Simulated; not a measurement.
Input:

HfSi2 (C49 type, space group Cmcm)

```xyz
6
Lattice="1.8251 -7.1748 0.0000 1.8251 7.1748 0.0000 0.0000 0.0000 3.6352" Properties=species:S:1:pos:R:3 pbc="T T T"
Si     1.8251    -6.3822     2.7264
Si     1.8251     6.3822     0.9088
Si     1.8251     3.5894     2.7264
Si     1.8251    -3.5894     0.9088
Hf     1.8251    -1.5030     2.7264
Hf     1.8251     1.5030     0.9088
```

The volume is varied about the relaxed value V₀ at fixed cell shape. The atoms relax within the cell's symmetry.

These are PBEsol (plane waves to 420 eV, PAW, scalar-relativistic) values and carry that method's errors. k mesh 13×13×13 (Γ-centred), Fermi-Dirac smearing 0.05 eV. E stands for the smeared free energy. Stress and pressure are positive under compression. With the shape held, the modulus is that of even scaling; a crystal free to change shape is softer. HfSi2 is run without spin polarisation. HfSi2 was relaxed with its symmetry unable to fall. Relaxed HfSi2 has the space group of a phase filed in the COD or a table of measured cells, and wasn't matched to it further. Spin-orbit coupling is left out, though Hf is heavy. The zero of ΔE is the relaxed starting cell.

The scan covers V/V₀ from 0.940 to 1.060 in 11 points.

### Question
What is ΔE at V/V₀ = 0.940?

### Answer
28 meV/atom.

### Question
What pressure does the cell carry at V/V₀ = 0.940?

### Answer
10.0 GPa.

### Question
What is ΔE at V/V₀ = 1.060?

### Answer
23 meV/atom.

(A scan under strain: stresses follow from slopes of the energy per volume, elastic moduli from its curvatures.)
